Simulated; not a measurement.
## Calculated with an electronic-structure code: Gd$_{2}$SO$_{2}$, settings compared

input.yaml:

```yaml
crystal:
  lattice:
    - [3.71865, 0.0, 0.0]
    - [1.716486, 7.0383, 0.0]
    - [0.0, 0.0, 11.01352]
  atoms:
    - { symbol: Gd, position: [0.502938, 0.219781, 0.120396], spin: 6.8 }
    - { symbol: Gd, position: [0.311832, 0.677425, 0.049822], spin: 7.0 }
    - { symbol: O, position: [0.387952, 0.495754, 0.222428], spin: -0.4 }
    - { symbol: O, position: [0.978257, 0.194275, 0.235499], spin: -0.6 }
    - { symbol: S, position: [0.674338, 0.848699, 0.230077], spin: -0.4 }
kpoints:
  mp_grid: { grid: [5, 3, 1], shift: [0.0, 0.0, 0.0] }
magnetization:
  spin_polarized: true
scf:
  occupations: { method: fermi_dirac, width: 0.0704 }
hamiltonian:
  pseudopotentials: { kind: paw }
  xc: r2scan
basis:
  ecutwfc: 500
output:
  forces: true
  stress: true
  eigenvalues: true
```

The command:

```bash
dft run input.yaml --threads 1 --pin off --max-ram 2560MiB --backend cpu --events-out ev --progress --plain --runs-dir out
```

Origin of the cell: a slab in vacuum, so it need not be a known compound.

Output of this run (shortened):

```
Pseudopotentials: kind: paw
Pseudopotential: Gd, paw, valence charge 18, recommended cutoff 500 eV (meta_gga), Gd.paw
Pseudopotential: O, paw, valence charge 6, recommended cutoff 500 eV (meta_gga), O.paw
Pseudopotential: S, paw, valence charge 6, recommended cutoff 500 eV (meta_gga), S.paw
Functional definition: r2SCAN
  exchange = r2scan_x(k0 = k0, k1 = k1, a1 = a1)
  correlation = r2scan_c
Crystal: 5 atoms, lattice volume = 288.257 Å³
Basis set: ecut = 500 eV, 7325 PW (Γ), exchange–correlation on 120×216×324 points (64 copies of the dense FFT grid, shifted against one another)
Bands: 42, of which v1, the nominal top of the filled ones, is band 27 counted from 1 (26 counted from 0)
Symmetry: 1 space group operations
[… 13 lines left out …]
Initial density: superposition of atomic densities (neutral atoms: chi_scale 0, normalization atom)
Starting moments: Σ|m| = 15.2 μB on 5 of 5 sites
Functional: x = r2scan, c = r2scan; τ floored in thin density (d = 2e-4 eV/Å³)
SCF iter   1: F=—  HF=-20730.107667 eV  Δρ=3.76e-2  dr2=2.70e1  dr2_τ=2.35e-1  dr2_m=8.23e-1  M=13.892 μB ∫|m|=14.538 μB
SCF iter   2: F=—  HF=-20732.080181 eV  Δρ=1.58e-2  dr2=7.96e0  dr2_τ=3.37e-2  dr2_m=1.61e-2  M=13.812 μB ∫|m|=14.671 μB  defer=30  κ⁻¹=1.0e0(r=1)
SCF iter   3: F=—  HF=-20734.216493 eV  Δρ=1.15e-2  dr2=5.11e-1  dr2_τ=1.75e-2  dr2_m=6.73e-2  M=13.642 μB ∫|m|=15.366 μB  defer=25  κ⁻¹=5.0e-2(r=2)
SCF iter   4: F=—  HF=-20734.473417 eV  Δρ=6.18e-3  dr2=1.98e-1  dr2_τ=3.49e-3  dr2_m=2.10e-2  M=13.780 μB ∫|m|=15.856 μB  defer=24  κ⁻¹=6.7e-3(r=3)
SCF iter   5: F=—  HF=-20734.775947 eV  Δρ=4.85e-3  dr2=1.35e-1  dr2_τ=1.63e-3  dr2_m=1.01e-2  M=13.917 μB ∫|m|=16.529 μB  defer=24  κ⁻¹=6.7e-3(r=3)
[… 17 lines left out …]
SCF iter  23: F=—  HF=-20734.972082 eV  Δρ=1.04e-5  dr2=1.23e-6  dr2_τ=2.41e-8  dr2_m=2.32e-8  M=13.979 μB ∫|m|=16.964 μB  defer=28  κ⁻¹=1.0e0(r=1)
SCF iter  24: F=—  HF=-20734.972082 eV  Δρ=6.78e-6  dr2=5.89e-7  dr2_τ=4.64e-9  dr2_m=5.27e-9  M=13.979 μB ∫|m|=16.964 μB  defer=28  κ⁻¹=4.6e-2(r=2)
SCF iter  25: F=—  HF=-20734.972082 eV  Δρ=4.08e-6  dr2=1.61e-7  dr2_τ=1.18e-9  dr2_m=9.35e-9  M=13.979 μB ∫|m|=16.964 μB  defer=28  κ⁻¹=5.6e-3(r=3)
SCF iter  26: F=—  HF=-20734.972083 eV  Δρ=2.21e-6  dr2=8.30e-8  dr2_τ=3.50e-10  dr2_m=2.63e-9  M=13.979 μB ∫|m|=16.963 μB  defer=28  κ⁻¹=1.9e-3(r=4)
SCF iter  27: F=-20734.972083 eV  HF=-20734.972083 eV  Δρ=1.35e-6  dr2=4.56e-8  dr2_τ=2.31e-10  dr2_m=7.30e-10  M=13.979 μB ∫|m|=16.963 μB
SCF 1 converged in 27 iterations: F = -20734.972083 eV  dr2 = 4.56e-8
this state was not tested for a lower state beside it, because the mixer in use, unlike msr1, does not test its closes by its own steps (another_mixer; see scf.mixing.algorithm and scf.lower_state_search)
SCF converged after 27 iterations
Magnetization: 13.9793 μB (33.9897 up, 20.0103 down)
Absolute magnetization: 16.9626 μB (∫|ρ↑−ρ↓|, with the PAW one-centre terms)
Spin contamination: 1.1538 ħ² per cell (⟨S²⟩ above its minimum at these occupations)
Per-site moments (μB) at R_I (Å): [(6.836800, 0.885735), (6.989006, 0.945119), (-0.392427, 0.925853), (-0.587909, 0.885735), (-0.385837, 1.173314)]
Free energy (F): -20734.972083 eV
Harris-Foulkes:  -20734.972083 eV  (|F-HF|=1.25e-8)
Internal energy: -20734.948980 eV  (E = F + TS)
E sigma→0 (E₀):  -20734.960531 eV
Entropy (-TS):   -0.023103 eV (-4.621 meV/atom)
Fermi energy:    0.279364 eV
--- Per-component energies (eV) ---
  E_band       = -633.097902
  E_kinetic    = 1248.106614
  E_local      = -14811.320831  (includes V_loc(G=0)·N_el)
  E_nonlocal   = 695.754056
  E_hartree    = 6658.204186
  E_xc         = -683.220796
  E_vxc        = -864.712251  (∫ρ·V_xc dr)
  E_paw        = -13864.161623  (= ΣΔE_a)
  E_vpaw       = -267.414883  (= ΣTr[D̂ρ^β])
  E_aug_tail   = 0.001926  (compensation charges beyond the density's cutoff)
  E_vtau       = 50.086455  (kinetic-family band-sum trace: ∫τ·v_τ [+ j·A + Jᵃ·Aᵃ] dr)
  E_ewald      = 21.182485
  E_core_change = 0.505002  (= ΣΔE_core)
[… 4 lines left out …]
  atom   1  Gd    -0.256998     0.046770     4.434663
  atom   2  Gd     0.176049    -0.051340     5.369971
  atom   3  O     -0.183289     0.111716    -4.610160
  atom   4  O      0.239997    -0.062317    -2.325504
  atom   5  S      0.024221    -0.044829    -2.868855
  max |Σ_I F_I| component: 1.15e-4 eV/Å
--- Stress (GPa, compression-positive) ---
       -0.903978      -0.381656      -0.005066
       -0.381657      -0.353255       0.018133
       -0.005066       0.018133      -9.027220
  P = ⅓ Tr σ = -3.4282 GPa (-34.282 kbar)
```

The same input was run again with these changes:

1. `hamiltonian.xc` r2scan → lda
2. `scf.mixing.preconditioner` default → kerker; `scf.n_extra_bands` default → 2; `hamiltonian.hubbard` default → { sites: [{ species: Gd, l: f, u_eff: 5.0 }], double_counting: amf }
3. `basis.ecutwfc` 500 → "350 eV"; `hamiltonian.xc` r2scan → pbe
4. `kpoints.mp_grid.grid` [5, 3, 1] → [2, 1, 1]

```
 run            end  SCF iterations  P (GPa)  max force component (eV/Å)  moment (μB)  ΔE(σ→0) (meV/atom)
base      converged              27    -3.43                       5.370        13.98                   0
   1      converged              32    -4.87                       5.715        13.44                   –
   2  input refused               0        –                           –            –                   –
   3      converged              24    -3.17                       5.104        13.71                   –
   4      converged              31    -3.44                       4.846        13.00               14.54
```

Energies are compared only where functional, datasets, charge and starting cell are the same.

Not properties of the system: run 3 (too coarse or loose: `basis.ecutwfc` = "350 eV"), run 4 (too coarse or loose: `kpoints.mp_grid.grid` = [2, 1, 1]).

Caveats of the base run: f shells without a U or exact exchange are poorly placed; no dipole correction across the slab; no spin-orbit coupling, though heavy elements are present; one start, so the magnetic state may not be the lowest; stress and pressure are means over slab and vacuum; the given cell is far from equilibrium, with atoms too close or a volume far off; the k mesh is coarse if the cell is a metal.

Run 3: the cutoff lies below the datasets' advice.

Time of the base run: 2.8 min on 1 thread of Arm Neoverse V2, on a shared host, peak memory 1.1 GiB, from the program's own first density.
